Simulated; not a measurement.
VBr$_{2}$:
```
CELL_PARAMETERS angstrom
      7.03888     1.90022     0.00000
     -7.03888     1.90022     0.00000
     -2.85935     0.00000     5.75817
ATOMIC_POSITIONS crystal
  V  0.00000 0.00000 0.00000
  Br 0.38127 0.61873 0.04749
  Br 0.11873 0.88127 0.45251
  V  0.50000 0.50000 0.50000
  Br 0.88127 0.11873 0.54749
  Br 0.61873 0.38127 0.95251
```
The run is spin-polarised; directions of the spins, atom by atom: ↑ 0 0 ↓ 0 0.

Relaxed with r²SCAN+D4. Special points in fractions of this cell's reciprocal vectors: Γ (0.000, 0.000, 0.000); C (0.273, 0.273, 0.000); C2 (-0.273, 0.727, 0.000); Y2 (-0.500, 0.500, 0.000); M2 (-0.500, 0.500, 0.500); D (-0.251, 0.749, 0.500); D2 (0.251, 0.251, 0.500); A (0.000, 0.000, 0.500); L2 (0.000, 0.500, 0.500); V2 (0.000, 0.500, 0.000).

### Question
List the band energies nearest the valence-band maximum at these points for r²SCAN+D4 (plane waves, PAW).

### Answer
In eV from the valence-band maximum; about four levels below and three above (degenerate sets whole), none deeper than 8.9 eV; points with the same levels are listed once.

```csv
k,below,above
Γ ↑,-2.26 -0.72 -0.38 -0.25,2.43 2.55 2.82
C ↑,-3.19 -0.44 -0.19 -0.15,2.34 2.67 3.30
Y2 ↑,-2.35 -0.68 -0.38 -0.20,2.53 2.61 2.73
M2 ↑,-2.92 -0.68 -0.29 -0.11,2.45 2.62 2.65
D ↑,-3.32 -3.32 -0.58 -0.46 -0.15,2.61 2.62 3.28
A ↑,-2.66 -0.72 -0.28 0.00,2.20 2.50 2.72
L2 ↑,-3.28 -0.59 -0.45 -0.15,2.56 2.67 3.27
V2 ↑,-3.22 -0.46 -0.18 -0.15,2.33 2.78 3.22
```

Space group C2/m (nearly CdI2 type). The workflow started from a Materials Project entry (that database holds measured and hypothetical structures alike); the Crystallography Open Database copy checked does not list it. Its standing as an ambient phase is unchecked. The cell lies within 0.15 Å of space group P-3m1 (CdI2 type), so the lower symmetry may be a remainder of the relaxation or due to the spin order. The r²SCAN+D4 relaxation kept the symmetry of its start, as lowered by the spin order; its stability against distortions is not shown here. Spin order of the final state: antiferromagnetic, chosen from 4 collinear starts compared on coarse meshes (ties went to the first, and starts can fall back to one state), not a proven ground state. Other orbital occupations within this spin state were not tried. No Hubbard U is applied. Point labels and valley counts follow the cell and symmetry of the run, lower than the named group. Spin–orbit coupling is left out wherever it is not named.

Potentials: the later of the program's two PAW sets.
